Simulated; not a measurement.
A starting guess for Ca2BeN2:

```
CELL_PARAMETERS angstrom
     -1.80200     1.80200     6.31910
      1.80200    -1.80200     6.31910
      1.80200     1.80200    -6.31910
ATOMIC_POSITIONS crystal
  Ca 0.66286 0.66286 0.00000
  Ca 0.33714 0.33714 0.00000
  Be 0.00000 0.00000 0.00000
  N  0.85433 0.85433 0.00000
  N  0.14567 0.14567 0.00000
```

Problem. What pressure and largest force component does DFT-r²SCAN with PAW potentials find here?

Solution. -11.1 GPa and 3.33 eV/Å.

Problem. Cell and atoms are relaxed under the start's symmetry. What changes?

Solution. The volume shrinks by 12.0 % and the energy changes by -290 meV/atom; space group I4/mmm. Structure at the end of this first relaxation, on a 9×9×9 k-mesh:
```
CELL_PARAMETERS angstrom
     -1.77225     1.77225     5.75087
      1.77225    -1.77225     5.75087
      1.77225     1.77225    -5.75087
ATOMIC_POSITIONS crystal
  Ca 0.65578 0.65578 0.00000
  Ca 0.34422 0.34422 0.00000
  Be 0.00000 0.00000 0.00000
  N  0.86659 0.86659 0.00000
  N  0.13341 0.13341 0.00000
```

The start of the workflow was typed in or built on a structure type; neither database checked (COD, Materials Project) lists it. Its standing as an ambient phase is unchecked. Symmetry was held in the r²SCAN relaxation; whether a distortion lowers the energy is not shown.

Potentials: the earlier of the program's two PAW sets. The files were generated under PBE; for other functionals the program regenerates the frozen cores, and for LDA and PBEsol the local potential too.
